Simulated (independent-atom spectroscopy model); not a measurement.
**X-ray reflectivity of GaAs / HfO₂ / SiC**

Calculated: specular X-ray reflectivity by Parratt recursion with Névot-Croce roughness and Henke factors; no beam divergence or background; θ is the grazing angle of incidence, not 2θ. Photon energy 8047.8 eV; layers from the top.

```tsv
layer	density (g/cm³)	thickness (nm)	roughness of its top (nm)
GaAs	5.06	24.2	0.55
HfO₂	8.61	2.93	0.91
SiC	3.21	substrate	0.38
```

(θ (°), log₁₀ R): (0.090, -0.01), (0.130, -0.01), (0.170, -0.02), (0.210, -0.03), (0.250, -0.04), (0.290, -0.09), (0.330, -1.05), (0.370, -0.74), (0.410, -1.25), (0.450, -2.01), (0.490, -1.29), (0.530, -1.63), (0.570, -3.49), (0.610, -1.91), (0.650, -1.82), (0.690, -2.42), (0.730, -3.16), (0.770, -2.28), (0.810, -2.31), (0.850, -3.02), (0.890, -3.44), (0.930, -2.70), (0.970, -2.77), (1.010, -3.55), (1.050, -3.83), (1.090, -3.12), (1.130, -3.22), (1.170, -4.09), (1.210, -4.16), (1.250, -3.51), (1.290, -3.65), (1.330, -4.68), (1.370, -4.36), (1.410, -3.84), (1.450, -4.03), (1.490, -5.36), (1.530, -4.51), (1.570, -4.10), (1.610, -4.34), (1.650, -5.88), (1.690, -4.70), (1.730, -4.33), (1.770, -4.58), (1.810, -5.92), (1.850, -4.92), (1.890, -4.57), (1.930, -4.80), (1.970, -5.89), (2.010, -5.17), (2.050, -4.82)

The reflectivity stays below one half from 0.33° on. Away from its ends the grid shows 12 minima deeper than 0.02 in log₁₀ R, and log₁₀ R is -4.8 at 2.05°.
